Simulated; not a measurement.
The relaxed structure here is a generated cell of TiAl: the first start was made by placing the elements on the sites of a structure type, and the end was not matched to a known phase here, so it may be hypothetical. Known forms of TiAl include space group No. 123.

A relaxed structure of TiAl. Space group Pnma (No. 62). Computed with r2SCAN (plane waves to 500 eV, PAW, scalar-relativistic).

Space group Pnma (No. 62); a = 6.7767 Å, b = 3.8226 Å, c = 5.2673 Å, α = 90.00°, β = 90.00°, γ = 90.00°

```tsv
atom	site	symmetry	x	y	z
Ti	4c	.m.	0.1775	0.2500	0.1296
Al	4c	.m.	0.0417	0.2500	0.6484
```

```yaml
volume_per_atom: 17.06 Å³
band_gap: no gap (metallic)
Density of states at the Fermi level: about 0.88 states/eV/atom (0.05 eV Fermi–Dirac broadening, 7×12×9 k-mesh)
shortest_distances: Al–Al 2.53 Å; Al–Ti 2.69 Å; Ti–Ti 3.36 Å
k-mesh: 7×12×9
```

Band energies at high-symmetry points (eV from the Fermi level; labels of this space group; no spin-orbit coupling), from −5 eV up to 0.9 eV:

```csv
point,energies
Γ,-4.68 -4.08 -2.55 -2.20 -2.02 -1.23 -1.22 -1.11 -0.48 0.07 0.25 0.33 0.46 0.51
X,-3.87 -3.87 -2.70 -2.70 -1.28 -1.28 -0.76 -0.76 -0.69 -0.69 0.10 0.10 0.36 0.36
S,-1.71 -1.71 -1.71 -1.71 -1.28 -1.28 -1.28 -1.28 -0.73 -0.73 -0.73 -0.73
Y,-4.98 -4.98 -2.42 -2.42 -1.93 -1.93 -1.15 -1.15 -0.78 -0.78 -0.67 -0.67 -0.57 -0.57
Z,-4.54 -4.54 -3.34 -3.34 -1.02 -1.02 -0.89 -0.89 -0.35 -0.35 0.21 0.21 0.61 0.61
U,-1.74 -1.74 -0.95 -0.95 -0.86 -0.86 -0.72 -0.72 0.16 0.16 0.20 0.20
R,-3.09 -3.09 -3.09 -3.09 -0.73 -0.73 -0.73 -0.73 -0.40 -0.40 -0.40 -0.40
T,-3.11 -3.11 -2.15 -2.15 -1.72 -1.72 -1.19 -1.19 0.35 0.35 0.40 0.40 0.82 0.82
```

Computed without spin polarisation, so magnetic order was not tested here.

The run could not lose the symmetry of its start; a randomly shaken copy of 8 atoms returns to this structure.
